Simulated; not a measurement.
MgS:
Space group Fm-3m (No. 225); a = b = c = 5.2031 Å, α = β = γ = 90.00°

```tsv
atom	site	symmetry	x	y	z
S	4a	m-3m	0.0000	0.0000	0.0000
Mg	4b	m-3m	0.5000	0.5000	0.5000
```
(The calculation used a cell of 2 atoms; values per cell refer to that cell.)

This is the r²SCAN-relaxed structure.

### Question
All from r²SCAN in a plane-wave PAW code, unless another level is named. Estimate the Bader charges.

### Answer
S -1.71, Mg +1.71 e.

Symmetry was held in the r²SCAN relaxation.

Potentials: the later of the program's two PAW sets.
